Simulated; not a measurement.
Input file for the unnamed code:

Unnamed-code input:
```yaml
crystal:
  lattice:
    - [2.2712663622, -5.3470178667, 0.0]
    - [2.2712663622, 5.3470178667, 0.0]
    - [0.0, 0.0, 3.9033523622]
  atoms:
    - { symbol: Ca, position: [0.1383913141, 0.8616086859, 0.25] }
    - { symbol: Ca, position: [0.8616086859, 0.1383913141, 0.75] }
    - { symbol: Si, position: [0.4313888857, 0.5686111143, 0.25] }
    - { symbol: Si, position: [0.5686111143, 0.4313888857, 0.75] }
kpoints:
  mp_grid: { grid: [10, 10, 11] }
hamiltonian:
  xc: r2scan
  pseudopotentials: { kind: paw }
scf:
  occupations: { method: gaussian, width: 0.05 }
relax:
  f_tol: 0.01
  max_steps: 60
  cell: { stress_tol: 0.008 }
output: { eigenvalues: true }
```

Output (shortened):

```
Relaxation: its limit of steps is 60 (relax.max_steps)
Pseudopotentials: kind: paw
Pseudopotential: Ca, paw, valence charge 10
Pseudopotential: Si, paw, valence charge 4
Functional definition: r2SCAN
Crystal: 4 atoms, lattice volume = 94.809 Å³
Basis set: ecut = 500 eV, 2417 PW (Γ), exchange–correlation on 180×180×120 points (64 copies of the dense FFT grid, shifted against one another)
Bands: 18, of which v1, the nominal top of the filled ones, is band 14 counted from 1 (13 counted from 0)
Symmetry: 8 space group operations
Space group: Cmcm (ITA 63), of the structure as read, at distance tolerance 4.6e-5 Å
k-points: 186 of 1100
PAW frozen core: Ca, regenerated for the run's functional
PAW frozen core: Si, regenerated for the run's functional
Initial wavefunctions: pseudopotential atomic-orbital guess
Eigensolver: davidson
Functional: x = r2scan, c = r2scan; τ floored in thin density (d = 2e-4 eV/Å³)
all-band conjugate gradients solve this SCF's bands
SCF 1 converged in 7 iterations: F = -4923.918581 eV  dr2 = 3.35e-8
relax step   1: F+E_penalty+E_count = -4923.91858081 eV  Δ(F+E_penalty+E_count) = +0.000e0 eV  max|allowed force component| = 1.618e-2 eV/Å  Δτ_max = 0.0000 Å  P = +0.002 GPa  Ω = 94.809 Å³  (7 SCF iters, dr2 threshold 1.00e-7 eV, accepted)
density extrapolation: transplant  |δρ|_rms = 2.498e-2 e/Å³  SAD shift = 6.548e-3 e/Å³
Crystal: 4 atoms, lattice volume = 94.854 Å³
Initial density: handed on by an earlier stage of this run
Initial wavefunctions: those handed on with the density
SCF 2 converged in 6 iterations: F = -4923.918615 eV  dr2 = 8.11e-9
relax step   2: F+E_penalty+E_count = -4923.91861520 eV  Δ(F+E_penalty+E_count) = -3.439e-5 eV  max|allowed force component| = 1.412e-2 eV/Å  Δτ_max = 0.0053 Å  P = -0.001 GPa  Ω = 94.854 Å³  energy of the carried Pulay correction = -4.071e-6 eV  (6 SCF …
density extrapolation: transplant  |δρ|_rms = 2.499e-2 e/Å³  SAD shift = 2.916e-3 e/Å³
Crystal: 4 atoms, lattice volume = 94.835 Å³
SCF 3 converged in 6 iterations: F = -4923.918663 eV  dr2 = 1.76e-9
relax step   3: F+E_penalty+E_count = -4923.91866274 eV  Δ(F+E_penalty+E_count) = -4.754e-5 eV  max|allowed force component| = 5.179e-4 eV/Å  Δτ_max = 0.0024 Å  P = -0.001 GPa  Ω = 94.835 Å³  energy of the carried Pulay correction = -2.325e-6 eV  (6 SCF …
Crystal: 4 atoms, lattice volume = 94.835 Å³
Initial wavefunctions: pseudopotential atomic-orbital guess (no wavefunctions were taken with the density)
SCF 4 converged in 6 iterations: F = -4923.918665 eV  dr2 = 2.53e-13
relax step   4: F+E_penalty+E_count = -4923.91866495 eV  Δ(F+E_penalty+E_count) = -2.209e-6 eV  max|allowed force component| = 4.403e-4 eV/Å  Δτ_max = 0.0000 Å  P = -0.001 GPa  Ω = 94.835 Å³  stress off target by 4.37e-3 GPa  SCF on the basis re-selected at …
SCF converged after 6 iterations
Stability not checked: this state was not tested for a lower state beside it, because too few of the mixer's solves of this state at the end of the SCF gave a …
Free energy (F): -4923.918665 eV
Harris-Foulkes:  -4923.918665 eV  (|F-HF|=1.82e-12)
Internal energy: -4923.917062 eV  (E = F + TS)
E sigma→0 (E₀):  -4923.917864 eV
Entropy (-TS):   -0.001603 eV (-0.401 meV/atom)
Fermi energy:    7.838551 eV
--- Per-component energies (eV) ---
  E_band       = -282.036521
  E_kinetic    = 637.328859
  E_local      = -1561.805055  (includes V_loc(G=0)·N_el)
  E_nonlocal   = 176.043258
  E_hartree    = 526.943157
  E_xc         = -376.700012
  E_vxc        = -487.091644  (∫ρ·V_xc dr)
  E_paw        = -2766.412447  (= ΣΔE_a)
  E_vpaw       = -127.297959  (= ΣTr[D̂ρ^β])
  E_aug_tail   = 0.000001  (compensation charges beyond the density's cutoff)
  E_vtau       = 26.899711  (kinetic-family band-sum trace: ∫τ·v_τ [+ j·A + Jᵃ·Aᵃ] dr)
  E_ewald      = -1558.720626
  E_core_change = -0.594197  (= ΣΔE_core)
  E_smearing   = -0.001603  (= −TS)
  E_closure    =  0.000000  (closes the sum)
  Σ components = -4923.918665   (vs F -4923.918665, Δ=0.00e0)
--- Forces (eV/Å), atoms counted from 1 ---
  atom   1  Ca     0.00000000    -0.00044028     0.00000000
  atom   2  Ca     0.00000000     0.00044028     0.00000000
  atom   3  Si     0.00000000     0.00036893     0.00000000
  atom   4  Si     0.00000000    -0.00036893     0.00000000
  max |Σ_I F_I| component: 0.00e0 eV/Å
--- Stress (GPa, compression-positive) ---
        0.001019       0.000000       0.000000
        0.000000      -0.004367       0.000000
        0.000000       0.000000       0.000118
  P = ⅓ Tr σ = -0.0011 GPa (-0.011 kbar)
  The stress holds the Pulay correction. Without it, at fixed plane waves, as pw.x and ABINIT print it: P = -0.0153 GPa
  The stress includes an estimate of the error left by incomplete SCF convergence (largest component  0.0000 GPa …
--- Band table (eV; the first three rows and the last of 186) ---
  k-point 0: bands = ["-35.1370", "-35.1071", "-15.4178", "-15.3111", "-15.2860", "-15.2544", "-15.2172", "-15.1718", "-3.0487", "2.1686", "5.0191", "5.1834", "5.7245", "7.4923", "8.6593", "8.7392", "10.7954", "11.1505"]
  k-point 1: bands = ["-35.1360", "-35.1073", "-15.4132", "-15.3097", "-15.2856", "-15.2606", "-15.2201", "-15.1808", "-2.9655", "2.1640", "5.0822", "5.1071", "5.2200", "8.0950", "8.4423", "8.7445", "10.5989", "10.8431"]
  k-point 2: bands = ["-35.1331", "-35.1079", "-15.4001", "-15.3057", "-15.2846", "-15.2765", "-15.2289", "-15.2052", "-2.7175", "2.0382", "4.2792", "5.2558", "5.3290", "7.9613", "8.6130", "8.9217", "10.1177", "10.1923"]
  k-point 185: bands = ["-35.1172", "-35.1165", "-15.4028", "-15.3964", "-15.2937", "-15.2813", "-15.2166", "-15.2127", "-0.8679", "-0.0696", "3.7579", "4.4743", "6.2629", "6.6994", "8.8033", "9.2061", "10.2053", "10.4171"]
  band table: 18 of 18 bands, residual norms ≤ 1.0e-3 eV
--- Relaxed structure (3 steps of the walk, 3 accepted, 1 SCFs on fresh bases) ---
  F+E_penalty+E_count = -4923.91866495 eV   max|allowed force component| = 4.403e-4 eV/Å   (the final SCF, on the basis selected at the relaxed cell)
to start a new deck from the relaxed geometry:
  cell:  # Å, volume = 94.8346 Å³
    - [2.2736879128807668, -5.343504198715805, 0.0]
    - [2.2736879128807668, 5.343504198715805, 0.0]
    - [0.0, 0.0, 3.902832844653276]
  atoms:
    - { symbol: Ca, position: [0.1381147693536841, 0.8618852306463158, 0.24999999999999997] }
    - { symbol: Ca, position: [0.8618852306463158, 0.1381147693536841, 0.75] }
    - { symbol: Si, position: [0.43132922351375247, 0.5686707764862475, 0.24999999999999997] }
    - { symbol: Si, position: [0.5686707764862475, 0.43132922351375247, 0.75] }
```

Cost: about 2.8 core-minutes (a rough figure) on shared cores.

The workflow started from a Materials Project entry (that database holds measured and hypothetical structures alike); the Crystallography Open Database files this formula in space group No. 63, but the cells were not matched. Its standing as an ambient phase is unchecked. The r²SCAN relaxation kept the symmetry of its start; whether a distortion lowers the energy is not shown.

Potentials: the later of the program's two PAW sets.

The unnamed code is a plane-wave DFT program.
